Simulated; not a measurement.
Ge$_{4}$H:
```xyz
10
Lattice="4.0693 0.0000 0.0000 -2.0347 3.5241 0.0000 0.0000 0.0000 54.0000" Properties=species:S:1:pos:R:3 pbc="T T F"
Ge     0.0000     2.3494    21.6561
Ge     2.0347     1.1747    22.4443
Ge     2.0347     1.1747    24.9253
Ge     0.0000     0.0000    25.7561
Ge     0.0000     0.0000    28.2439
Ge     0.0000     2.3494    29.0747
Ge     0.0000     2.3494    31.5557
Ge     2.0347     1.1747    32.3439
H      0.0000     2.3494    20.0969
H      2.0347     1.1747    33.9031
```
The layer is periodic in x and y and isolated along z.

Relaxed with PBE. Independent particles, no excitons; A = (ω/c) L ε₂ at normal incidence, with L the cell height, 0.1 eV broadening. This is first order in the sheet's response and leaves out reflection and screening of the light by the sheet, so large values overstate the share of light absorbed: a free-standing thin sheet can absorb at most half.

Tabulate the absorbance from PBE (plane waves, PAW).



| E (eV) | A xx (%) |
|---|---|
| 0.2 | 0.0 |
| 0.4 | 1.5 |
| 0.6 | 2.4 |
| 0.8 | 2.7 |
| 1.0 | 3.1 |
| 1.2 | 6.1 |
| 1.4 | 11.8 |
| 1.6 | 13.4 |
| 1.8 | 16.2 |
| 2.0 | 26.6 |
| 2.2 | 39.5 |
| 2.4 | 26.2 |
| 2.6 | 22.7 |
| 2.8 | 27.3 |
| 3.0 | 29.3 |
| 3.2 | 45.3 |
| 3.4 | 61.9 |
| 3.6 | 77.6 |
| 3.8 | 66.9 |
| 4.0 | 49.5 |
| 4.2 | 45.9 |
| 4.4 | 47.9 |
| 4.6 | 40.1 |
| 4.8 | 34.8 |
| 5.0 | 33.4 |
| 5.2 | 28.8 |
| 5.4 | 25.7 |
| 5.6 | 23.0 |
| 5.8 | 23.9 |
| 6.0 | 25.0 |
| 6.2 | 20.6 |
| 6.4 | 16.8 |
| 6.6 | 15.3 |
| 6.8 | 15.1 |
| 7.0 | 17.8 |
| 7.2 | 14.7 |
| 7.4 | 11.0 |
| 7.6 | 9.6 |
| 7.8 | 9.5 |
| 8.0 | 9.3 |

Space group P-3m1 (diamond (111) sheet of 4 bilayers). The layer was typed in or built on a layer type; whether it exists free-standing was not checked. The PBE relaxation kept the symmetry of its start; whether a distortion lowers the energy is not shown.

Potentials: the later of the program's two PAW sets.
